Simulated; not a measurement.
An acoustic mirror alternates quarter-wave layers of high and low impedance; the larger the ratio, the fewer layers.

The reference row is bcc W. Each row is paired with the reference. Frequency 5 GHz, 2 pairs, polycrystalline averages.

Methods, by column: density: r²SCAN, relaxed cell; longitudinal speed: r²SCAN, elastic tensor, Hill average.

Runs started from generated or typed cells of the structure named: CuAl2; RuAl; bcc W. Not checked to be the ambient phase: Pt3Ag (Cu3Au type); Sc3InB (anti-perovskite). No claim is made that these are known or stable phases: InGaAs2 (R3m, hR4); InGaP2 (R3m, hR4); InGaN2 (P3m1, hP4). Over 15 meV/atom above the lowest phase of their formula at hand: CuAl2 (51 meV/atom, r²SCAN, static lattice; I4/mcm is nonetheless the equilibrium phase found in experiment). Magnetic states: TiCo ferrimagnetic in r²SCAN, the lowest of the collinear orders tried, whereas the real compound is a paramagnet without magnetic order; FeNi3 ferromagnetic, the lowest of the collinear orders tried. Functionals of the SCAN family are commonly reported to give itinerant 3d magnets too large moments. Spin–orbit coupling is left out unless named.

```tsv
crystal	density (g/cm³)	v_l (km/s)
PtAl2 (Fm-3m)	8.04	5.00
CuAl2 (I4/mcm)	4.52	6.19
Pt3Ag (Cu3Au type)	18.41	4.08
TiCo (CsCl type)	6.64	6.47
RuAl (CsCl type)	8.01	6.87
bcc W, reference	19.20	5.28
InGaAs2 (R3m, hR4)	5.42	4.51
FeNi3 (Cu3Au type)	8.87	6.30
InGaP2 (R3m, hR4)	4.45	5.45
Sc3InB (anti-perovskite)	4.22	6.23
InGaN2 (P3m1, hP4)	6.56	6.29
PdIn (CsCl type)	10.54	4.12
```

Model: Z = ρ v_l; layer = v_l/4f; ratio = larger Z over smaller Z; isolation ≈ 20 × 2 × log₁₀(ratio), up to a constant set by the substrate.

**Question.** Compute impedance, quarter wave, impedance ratio and isolation for PdIn, showing the steps.

**Answer.** 
1. Z = 10.54 × 4.12 = 43.42 MRayl
2. quarter wave: 4.12 km/s/(4 × 5 GHz) = 206 nm
3. impedance ratio: larger of 43.42/101.38 and its inverse = 2.335
4. isolation: 20 × 2 × log₁₀(2.335) = 15 dB

**Question.** Which order results for impedance ratio (highest first)?

**Answer.** The same steps for every row:

| crystal | impedance (MRayl) | quarter wave (nm) | impedance ratio | isolation (dB) |
|---|---|---|---|---|
| PtAl2 (Fm-3m) | 40.20 | 250 | 2.522 | 16 |
| CuAl2 (I4/mcm) | 27.98 | 310 | 3.623 | 22 |
| Pt3Ag (Cu3Au type) | 75.11 | 204 | 1.350 | 5 |
| TiCo (CsCl type) | 42.96 | 324 | 2.360 | 15 |
| RuAl (CsCl type) | 55.03 | 344 | 1.842 | 11 |
| bcc W, reference | 101.38 | 264 | 1.000 | 0 |
| InGaAs2 (R3m, hR4) | 24.44 | 226 | 4.148 | 25 |
| FeNi3 (Cu3Au type) | 55.88 | 315 | 1.814 | 10 |
| InGaP2 (R3m, hR4) | 24.25 | 273 | 4.181 | 25 |
| Sc3InB (anti-perovskite) | 26.29 | 312 | 3.856 | 23 |
| InGaN2 (P3m1, hP4) | 41.26 | 315 | 2.457 | 16 |
| PdIn (CsCl type) | 43.42 | 206 | 2.335 | 15 |

By impedance ratio (highest first): InGaP2 (R3m, hR4) (4.181 ± 0.13) ≈ InGaAs2 (R3m, hR4) (4.148 ± 0.13), Sc3InB (anti-perovskite) (3.856 ± 0.12), CuAl2 (3.623 ± 0.11), PtAl2 (2.522 ± 0.080) ≈ InGaN2 (P3m1, hP4) (2.457 ± 0.078) ≈ TiCo (2.360 ± 0.075) ≈ PdIn (2.335 ± 0.074), RuAl (1.842 ± 0.058) ≈ FeNi3 (1.814 ± 0.057), Pt3Ag (Cu3Au type) (1.350 ± 0.043). The ± follows from allowances picked for this note (density 1 %, longitudinal speed 3 %), carried to first order and added in quadrature, each row's own inputs moving alone; ≈ joins neighbours closer than their two ± added in quadrature.

Sputtered films are textured or amorphous and softer than these crystals; shear waves need a mirror of their own. Where several phases of a formula are at hand, those over 0.1 eV/atom above the lowest were not drawn (by r²SCAN where it compared them, else by the largest value; a layered or molecular lowest phase counts only with a dispersion term); other phases could lie lower still. Rows are a sample by related chemistry or structure, familiar materials first, kept where one row at least reaches a ratio of 2.5. Limits of the draw: impedance over 8 MRayl; for moduli and speeds, an anisotropy index under 2.5, no layered crystals; no unfamiliar magnets, and cubic perovskites only if shown or known to be stable. As a rule kept out of such tables: 4f compounds, open-shell compounds run without a Hubbard term, cells found unstable in the tests at hand, cells close to a higher symmetry, and runs set to a pressure or over 12 % in volume from the crystal's fullest run.
